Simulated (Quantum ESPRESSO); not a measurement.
Field gradients of LiHF2 from a PBE PAW density (pw.x of a modified build of Quantum ESPRESSO, JTH datasets) with the all-electron reconstruction of Petrilli and co-workers, 30 Ha, k-mesh 9×9×9 through Γ:

```xyz
4
Lattice="1.4743 0.8512 4.3230 -1.4743 0.8512 4.3230 0.0000 -1.7024 4.3230" Properties=species:S:1:pos:R:3 pbc="T T T"
Li     0.0000     0.0000     0.0000
H      0.0000     0.0000     6.4845
F      0.0000     0.0000     5.3496
F      0.0000     0.0000     7.6195
```
The cell was made here from a computed Materials Project entry: strained by -1 % along the unique axis and by +0.5 % across it, atoms relaxed (PBE without dispersion, pw.x of Quantum ESPRESSO, symmetry kept). The parent is LiHF2 in R-3m; whether this form has been observed was not checked. Stability against distortions was not tested.

Vzz is the sum of three terms, each taken along its main axis: the smooth valence density, the ions (nucleus and frozen core) with the augmentation charges of all other spheres, and the all-electron minus smooth density in the atom's own sphere. The split hangs on the datasets.  Cores are frozen. Against all-electron runs on small test molecules, this scheme's |Vzz| missed by −3 to +1 % on H, −6 to +4 % (−29 % in KF) on F.

```csv
site,smooth valence density,ions and other spheres,own sphere,Vzz (a.u.)
H (atom 2),-2.218,2.319,…,…
"F (atoms 3, 4)",-0.068,0.257,…,…
```

Task: Some entries are withheld; supply them.

Result: 
- H (atom 2), own sphere: -0.007
- H (atom 2), Vzz (a.u.): 0.094
- F (atoms 3, 4), own sphere: 0.876
- F (atoms 3, 4), Vzz (a.u.): 1.065
